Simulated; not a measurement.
Problem. HfSi in space group Pnma (No. 62; Si on 4c, Hf on 4c) is relaxed with the unnamed program at the LDA level (PAW). What lattice parameters of the conventional cell result?

Solution. a = 6.770 Å, b = 3.726 Å, c = 5.164 Å.

Problem. Give the free coordinates with the occupied sites.

Solution. In one choice of origin and axes:

| atom | site | symmetry | x | y | z |
|---|---|---|---|---|---|
| Si | 4c | .m. | 0.0433 | 0.2500 | 0.6404 |
| Hf | 4c | .m. | 0.1755 | 0.2500 | 0.1264 |

Problem. Is it a metal or does it have a gap at this level?

Solution. No gap at this level.

The workflow started from an entry of the Crystallography Open Database (COD). Its standing as an ambient phase is unchecked. The LDA relaxation kept the symmetry of its start; of distortions, only those at the zone centre were tested. The run is not spin-polarised. Spin–orbit coupling is left out wherever it is not named.

Potentials: the later of the program's two PAW sets.
